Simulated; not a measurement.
A run. Input:

Input:
```yaml
crystal:
  lattice:
    - [1.5064501388, -5.216286833, 0.0]
    - [1.5064501388, 5.216286833, 0.0]
    - [0.0, 0.0, 3.3652570397]
  atoms:
    - { symbol: Si, position: [0.0, 0.0, 0.0] }
    - { symbol: Ti, position: [0.3640989348, 0.6359010652, 0.5] }
    - { symbol: Ti, position: [0.6359010652, 0.3640989348, 0.5] }
    - { symbol: B, position: [0.2075004377, 0.7924995623, 0.0] }
    - { symbol: B, position: [0.7924995623, 0.2075004377, 0.0] }
kpoints:
  mp_grid: { grid: [14, 14, 12] }
basis: { xc_grid: 2 }
hamiltonian:
  xc: pbesol
  pseudopotentials: { paw: { folder: ./paw }, kind: paw }
scf:
  occupations: { method: gaussian, width: 0.05 }
relax:
  f_tol: 0.002
  max_steps: 60
  cell: { stress_tol: 0.03 }
output: { eigenvalues: true }
```

Output (shortened):

```
Pseudopotential: Si, paw, valence charge 4
Pseudopotential: Ti, paw, valence charge 12
Pseudopotential: B, paw, valence charge 3
Functional definition: PBEsol
Crystal: 5 atoms, lattice volume = 52.889 Å³
Basis set: ecut = 420 eV, 1035 PW (Γ), exchange–correlation on 80×80×48 points (8 copies of the dense FFT grid, shifted against one another)
Bands: 22, of which v1, the nominal top of the filled ones, is band 17 counted from 1 (16 counted from 0)
Symmetry: 8 space group operations
Space group: Cmmm (ITA 65), of the structure as read, at distance tolerance 3.8e-5 Å
k-points: 399 of 2352
SCF 1 converged in 7 iterations: F = -5878.719262 eV  dr2 = 7.33e-8
relax step   1: F+E_penalty+E_count = -5878.71926175 eV  Δ(F+E_penalty+E_count) = +0.000e0 eV  max|allowed force component| = 3.188e-2 eV/Å  Δτ_max = 0.0000 Å  P = -0.037 GPa  Ω = 52.889 Å³  (7 SCF iters, dr2 threshold 1.00e-7 eV, accepted)
Crystal: 5 atoms, lattice volume = 52.876 Å³
SCF 2 converged in 6 iterations: F = -5878.719801 eV  dr2 = 3.42e-10
relax step   2: F+E_penalty+E_count = -5878.71980087 eV  Δ(F+E_penalty+E_count) = -5.391e-4 eV  max|allowed force component| = 1.847e-2 eV/Å  Δτ_max = 0.0027 Å  P = -0.003 GPa  Ω = 52.876 Å³  energy of the carried Pulay correction = +6.628e-6 eV  (6 SCF …
Crystal: 5 atoms, lattice volume = 52.874 Å³
SCF 3 converged in 6 iterations: F = -5878.719883 eV  dr2 = 2.18e-11
relax step   3: F+E_penalty+E_count = -5878.71988274 eV  Δ(F+E_penalty+E_count) = -8.187e-5 eV  max|allowed force component| = 1.341e-2 eV/Å  Δτ_max = 0.0003 Å  P = +0.008 GPa  Ω = 52.874 Å³  energy of the carried Pulay correction = +7.852e-6 eV  (6 SCF …
Crystal: 5 atoms, lattice volume = 52.874 Å³
SCF 4 converged in 6 iterations: F = -5878.719893 eV  dr2 = 7.20e-12
relax step   4: F+E_penalty+E_count = -5878.71989294 eV  Δ(F+E_penalty+E_count) = -1.020e-5 eV  max|allowed force component| = 1.763e-3 eV/Å  Δτ_max = 0.0006 Å  P = -0.012 GPa  Ω = 52.874 Å³  energy of the carried Pulay correction = +7.798e-6 eV  (6 SCF …
Crystal: 5 atoms, lattice volume = 52.874 Å³
SCF 5 converged in 7 iterations: F = -5878.719891 eV  dr2 = 6.75e-16
relax step   5: F+E_penalty+E_count = -5878.71989063 eV  Δ(F+E_penalty+E_count) = +2.310e-6 eV  max|allowed force component| = 1.753e-3 eV/Å  Δτ_max = 0.0000 Å  P = -0.012 GPa  Ω = 52.874 Å³  stress off target by 1.97e-2 GPa  SCF on the basis re-selected at …
SCF converged after 7 iterations
Stability not checked: this state was not tested for a lower state beside it, because too few of the mixer's solves of this state at the end of the SCF gave a …
Free energy (F): -5878.719891 eV
Harris-Foulkes:  -5878.719891 eV  (|F-HF|=0.00e0)
Internal energy: -5878.715934 eV  (E = F + TS)
E sigma→0 (E₀):  -5878.717912 eV
Entropy (-TS):   -0.003956 eV (-0.791 meV/atom)
Fermi energy:    14.850122 eV
--- Per-component energies (eV) ---
  E_band       = -204.384690
  E_kinetic    = 710.811112
  E_local      = -1853.496401  (includes V_loc(G=0)·N_el)
  E_nonlocal   = 162.763976
  E_hartree    = 776.117974
  E_xc         = -357.175579
  E_vxc        = -422.244116  (∫ρ·V_xc dr)
  E_paw        = -2683.012071  (= ΣΔE_a)
  E_vpaw       = -354.455099  (= ΣTr[D̂ρ^β])
  E_aug_tail   = -0.000109  (compensation charges beyond the density's cutoff)
  E_ewald      = -2635.064587
  E_core_change = 0.339752  (= ΣΔE_core)
  E_smearing   = -0.003956  (= −TS)
  E_closure    =  0.000000  (closes the sum)
  Σ components = -5878.719891   (vs F -5878.719891, Δ=0.00e0)
--- Forces (eV/Å), atoms counted from 1 ---
  atom   1  Si     0.00000000     0.00000000     0.00000000
  atom   2  Ti     0.00000000     0.00121145     0.00000000
  atom   3  Ti     0.00000000    -0.00121145     0.00000000
  atom   4  B      0.00000000     0.00175268     0.00000000
  atom   5  B      0.00000000    -0.00175268     0.00000000
  max |Σ_I F_I| component: 2.17e-19 eV/Å
--- Stress (GPa, compression-positive) ---
       -0.012272       0.000000       0.000000
        0.000000      -0.019703       0.000000
        0.000000       0.000000      -0.002644
  P = ⅓ Tr σ = -0.0115 GPa (-0.115 kbar)
--- Band table (eV; the first three rows and the last of 399) ---
  k-point 0: bands = ["-41.6592", "-41.5646", "-18.3249", "-18.1145", "-18.0130", "-17.9493", "-17.8705", "-17.7081", "1.8177", "6.4364", "6.6422", "11.4267", "12.0911", "12.5675", "13.2105", "13.4594", "13.8967", "15.5258", "16.3576", "16.5794", "16.8159", "16.9970"]
  k-point 1: bands = ["-41.6586", "-41.5640", "-18.3233", "-18.1245", "-18.0211", "-17.9484", "-17.8698", "-17.7075", "1.9045", "6.4091", "6.7299", "11.2587", "12.0400", "12.2500", "13.1914", "13.5171", "14.2470", "15.4690", "16.1885", "16.4960", "16.6335", "17.2669"]
  k-point 2: bands = ["-41.6568", "-41.5625", "-18.3191", "-18.1517", "-18.0430", "-17.9459", "-17.8678", "-17.7059", "2.1557", "6.3367", "6.9836", "10.5852", "11.9019", "11.9969", "13.0917", "13.6960", "14.8100", "15.2725", "15.9930", "16.2494", "16.3919", "17.7297"]
  k-point 398: bands = ["-41.6190", "-41.5874", "-18.2209", "-18.1736", "-18.0526", "-17.9614", "-17.9575", "-17.8336", "4.0382", "4.8863", "8.8418", "9.1066", "11.1524", "11.1746", "12.5500", "12.7728", "15.0766", "15.3100", "15.3176", "16.5428", "17.0157", "17.6927"]
--- Relaxed structure (4 steps of the walk, 4 accepted, 1 SCFs on fresh bases) ---
  F+E_penalty+E_count = -5878.71989063 eV   max|allowed force component| = 1.753e-3 eV/Å   (the final SCF, on the basis selected at the relaxed cell)
  cell:  # Å, volume = 52.8741 Å³
    - [1.5115792817214206, -5.204884862953812, 0.0]
    - [1.5115792817214206, 5.204884862953812, 0.0]
    - [0.0, 0.0, 3.36024188719521]
  atoms:
    - { symbol: Si, position: [0.0, 0.0, 0.0] }
    - { symbol: Ti, position: [0.3643668740566691, 0.6356331259433308, 0.49999999999999994] }
    - { symbol: Ti, position: [0.6356331259433308, 0.3643668740566691, 0.49999999999999994] }
    - { symbol: B, position: [0.20751646306419802, 0.7924835369358019, 0.0] }
    - { symbol: B, position: [0.7924835369358019, 0.20751646306419802, 0.0] }
```

Cost: roughly 4 core-minutes on shared cores.

The start of the workflow was typed in or built on a structure type; neither database checked (COD, Materials Project) lists it. Its standing as an ambient phase is unchecked. The cell was relaxed with PBEsol under the symmetry of its start; its stability against distortions is not shown here. No spin polarisation was allowed.

Potentials: the earlier of the program's two PAW sets. The files were generated under PBE; for other functionals the program regenerates the frozen cores, and for LDA and PBEsol the local potential too.

The program is a plane-wave DFT code.
